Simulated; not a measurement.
Relaxed NaNbO3 (cubic perovskite):

```xyz
5
Lattice="3.9484 0.0000 0.0000 0.0000 3.9484 0.0000 0.0000 0.0000 3.9484" Properties=species:S:1:pos:R:3 pbc="T T T"
Na     0.0000     0.0000     0.0000
Nb     1.9742     1.9742     1.9742
O      1.9742     1.9742     0.0000
O      0.0000     1.9742     1.9742
O      1.9742     0.0000     1.9742
```

In each cell atom 5 (O, nearest neighbour Nb at 1.974 Å; its periodic images, 3.9 Å or more away, move with it) moves by s·(0.707, 0.707, 0.000) (along Cartesian [110]), the rest being held.

These are r2SCAN (plane waves to 500 eV, PAW, scalar-relativistic) values and carry that method's errors. k mesh 7×7×7 (Γ-centred), Fermi-Dirac smearing 0.05 eV. The energy includes the smearing's −TS. Left out: 2 of 11 points, with atoms too close for the PAW data. NaNbO3 is run without spin polarisation. NaNbO3 was relaxed with its symmetry unable to fall. This is a high-temperature form of NaNbO3. The zero of ΔE is the undisplaced structure.

The scan covers s from -0.312 to 0.312 Å in 9 points.

Problem. Is the energy the same for equal positive and negative displacements?

Solution. Even: the same for both signs. With its periodic images moving along, the atom's site symmetry in this cell is 4/mmm.

Problem. What force acts on the atom along the line at s = -0.312 Å?

Solution. 3.09 eV/Å.

Problem. What is the energy change at s = 0.312 Å?

Solution. 422 meV/cell.

Problem. What is the force constant k = d²E/ds² of this move at s = 0?

Solution. 7.21 eV/Å².

(A displaced cell: forces are minus the slopes of the energy, force constants its curvatures, and phonons follow from these.)
